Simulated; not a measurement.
**Profile along the Ga–Ga line in Ga (space group P2_1/m)**

Ga (space group P2_1/m)

```xyz
2
Lattice="2.7733 0.0000 0.0000 0.0000 3.2828 0.0000 -1.3795 0.0000 3.9420" Properties=species:S:1:pos:R:3 pbc="T T T"
Ga     2.0793     0.8207     0.9091
Ga    -0.6855     2.4621     3.0329
```

Fields along a shortest Ga–Ga line of a (001) plane (2.77 Å), from Ga to Ga, interpolated on the slice's grid (step about 0.1 Å). Level of theory: PBEsol (plane waves to 420 eV, PAW, scalar-relativistic). k mesh 18×14×12. Near the nuclei the fields are pseudised (PAW); where an atom keeps semicore shells as valence, they peak there. Ga was relaxed with its symmetry unable to fall. This structure of Ga comes from the Materials Project and wasn't matched to a measured cell, so whether it has been observed is unchecked.

```tsv
distance from Ga (Å)	valence electron density (e/Å³)	electron localisation function
0.00	52.19	x
0.28	22.38	x
0.55	2.80	0.13
0.83	0.60	0.29
1.11	0.29	0.34
1.39	0.23	0.44
1.66	0.29	0.34
1.94	0.61	0.29
2.22	2.79	0.13
2.49	22.38	x
2.77	52.19	x
```

x: too close to a nucleus for the ELF to mean much.
